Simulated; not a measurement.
An input:

Input:
```yaml
crystal:
  lattice:
    - [0.0, 2.1898702089, 2.1898702089]
    - [2.1898702089, 0.0, 2.1898702089]
    - [2.1898702089, 2.1898702089, 0.0]
  atoms:
    - { symbol: C, position: [0.25, 0.25, 0.25] }
    - { symbol: Si, position: [0.0, 0.0, 0.0] }
kpoints:
  mp_grid: { grid: [11, 11, 11] }
basis: { xc_grid: 2 }
hamiltonian:
  xc: pbe
  pseudopotentials: { kind: paw }
scf:
  occupations: { method: gaussian, width: 0.01 }
relax:
  f_tol: 0.01
  max_steps: 60
  cell: { stress_tol: 0.03 }
output: { eigenvalues: true }
```

**Question.** How many symmetry operations and irreducible k-points will the run report?

**Answer.** 24 operations, 56 of 1331 k-points.

**Question.** With a cutoff of 420 eV, how many plane waves at Γ?

**Answer.** 411.

It took about 2.9 core-seconds (a rough figure) on shared server cores.

Space group F-43m (zinc blende). Symmetry was held in the PBE relaxation.

Potentials: the later of the program's two PAW sets.

The program is a plane-wave DFT code.
